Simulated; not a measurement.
GaFe3 as a host for H

All numbers below come from DFT PBE, scalar-relativistic, plane waves, PAW.

Settings: cutoff 420 eV, Γ-centred mesh 10×10×10 on the computed 4-atom cell, Gaussian smearing of 0.10 eV; collinear spin from starting moments -0.13 2.67 2.67 2.67 μB for the host; each changed cell takes a mesh and smearing chosen by its own gap and starts from the host's moments or customary ones, or runs without spin. Cells and atoms are relaxed to the nearest stationary point that keeps the symmetry of their start (forces under 0.02 to 0.04 eV/Å, stress under 0.1 to 0.2 GPa); energies are at zero smearing, without zero-point or thermal terms.

Relaxed host (gap on the mesh 0 eV):

```yaml
crystal:
  lattice:
    - [3.65529, 0.00000, 0.00000]
    - [0.00000, 3.65529, 0.00000]
    - [0.00000, 0.00000, 3.65529]
  atoms:
    - { symbol: Ga, position: [0.00000, 0.00000, 0.00000] }
    - { symbol: Fe, position: [0.00000, 0.50000, 0.50000] }
    - { symbol: Fe, position: [0.50000, 0.00000, 0.50000] }
    - { symbol: Fe, position: [0.50000, 0.50000, 0.00000] }
```

Cases: (1) 3 H in a 1×1×1 repeat of the cell, at (0.000 0.000 0.500), (0.500 0.000 0.000), (0.000 0.500 0.000) in fractions of that repeat, 1.83 Å from the nearest atom of the relaxed host; (2) 1 H in a 1×1×1 repeat of the cell, at (0.500 0.500 0.500) in fractions of that repeat, 1.83 Å from the nearest atom of the relaxed host; (3) 1 H in a 2×1×1 repeat of the cell, at (0.250 0.500 0.500) in fractions of that repeat, 1.83 Å from the nearest atom of the relaxed host.

Problem. Give the energy per H taken from half an H2 molecule (negative: uptake is favourable), the swelling and the final surroundings.

Solution.
| case | formula | energy per H (eV) | ΔV (%) | principal strains (%) | nearest host atoms of the first H | moment (μB/cell) |
| --- | --- | --- | --- | --- | --- | --- |
| 1 | GaFe3H3 | 0.96 | +16.3 | +5.2 +5.2 +5.2 | 6 (FeGa) from 1.92 Å | 6.8 |
| 2 | GaFe3H | -0.03 | +2.6 | +0.9 +0.9 +0.9 | 6 (Fe) from 1.84 Å | 6.3 |
| 3 | Ga2Fe6H | -0.13 | +1.4 | +0.8 +0.8 -0.2 | 6 (Fe) from 1.84 Å | 13.4 |

Each ion keeps what symmetry its start has, so a lower place off a symmetric site can be missed, above all for H.

Relaxed structure of case 3, the lowest per ion:

```
Ga Fe H
1.0
     7.29757    0.00000    0.00000
     0.00000    3.68417    0.00000
     0.00000    0.00000    3.68417
Ga Fe H
2 6 1
Direct
  0.99777 0.00000 0.00000
  0.50223 0.00000 0.00000
  0.50831 0.50000 0.50000
  0.99169 0.50000 0.50000
  0.25000 0.00000 0.50000
  0.75000 0.00000 0.50000
  0.25000 0.50000 0.00000
  0.75000 0.50000 0.00000
  0.25000 0.50000 0.50000
```

Only parallel moments were tried here.

Cost: 4 runs of about 6 core-minutes in all, on Arm Neoverse V2 (shared hosts).